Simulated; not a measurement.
SiO₂:
```yaml
crystal:
  lattice:
    - [4.92009, 0.00000, 0.00000]
    - [-2.46005, 4.26093, 0.00000]
    - [0.00000, 0.00000, 5.41601]
  atoms:
    - { symbol: Si, position: [0.00000, 0.46888, 0.33333] }
    - { symbol: Si, position: [0.53112, 0.53112, 0.00000] }
    - { symbol: Si, position: [0.46888, 0.00000, 0.66667] }
    - { symbol: O, position: [0.14394, 0.73082, 0.54889] }
    - { symbol: O, position: [0.26918, 0.41312, 0.21556] }
    - { symbol: O, position: [0.58688, 0.85606, 0.88222] }
    - { symbol: O, position: [0.73082, 0.14394, 0.45111] }
    - { symbol: O, position: [0.41312, 0.26918, 0.78444] }
    - { symbol: O, position: [0.85606, 0.58688, 0.11778] }
```

Relaxed with r²SCAN.

Task: Give charges and volumes of the independent atoms from Bader basins, DFT-r²SCAN with PAW potentials.

Result: 

```tsv
atom	Bader charge (e)	Bader volume (Å³)
Si1	+3.37	2.7
O4	-1.68	17.6
```

Space group P3_221. The r²SCAN relaxation kept the symmetry of its start; phonons on a q-mesh show no instability.

Potentials: the earlier of the program's two PAW sets. The files were generated under PBE; for other functionals the program regenerates the frozen cores, and for LDA and PBEsol the local potential too.
